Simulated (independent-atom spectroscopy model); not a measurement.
Simulated: angle-resolved photoelectron peak ratio of a uniform film on a substrate, with effective attenuation lengths from TPP-2M inelastic mean free paths (nominal band gaps) corrected for elastic scattering by the single-scattering albedo, Dirac-Hartree-Slater cross sections, magic-angle geometry in the dipole approximation. Angles are from the surface normal. Film B₄C (2.48 g/cm³) on Si (2.33 g/cm³), photon energy 5414.7 eV, peaks B 1s (film) and Si 1s (substrate).

Attenuation lengths: 9.53 nm for the film peak in the film, 6.89 nm for the substrate peak in the film and 6.42 nm in the substrate.

Question: The model is R = R∞·[1 − exp(−d/(L_f cos θ))]/exp(−d/(L_s cos θ)), with L_f and L_s the lengths of the film and substrate peaks in the film, and R∞ = 0.04696 the ratio of the two bulk signals. How thick is the film?

```tsv
emission angle (°)	film/substrate ratio
0	0.0708
10	0.0727
20	0.0789
30	0.0914
40	0.115
45	0.135
50	0.165
55	0.213
```

Answer: d = 7.2 nm. At normal emission 1 − exp(−d/L_f) = 0.530 and exp(−d/L_s) = 0.352, which gives R ≈ 0.0708.
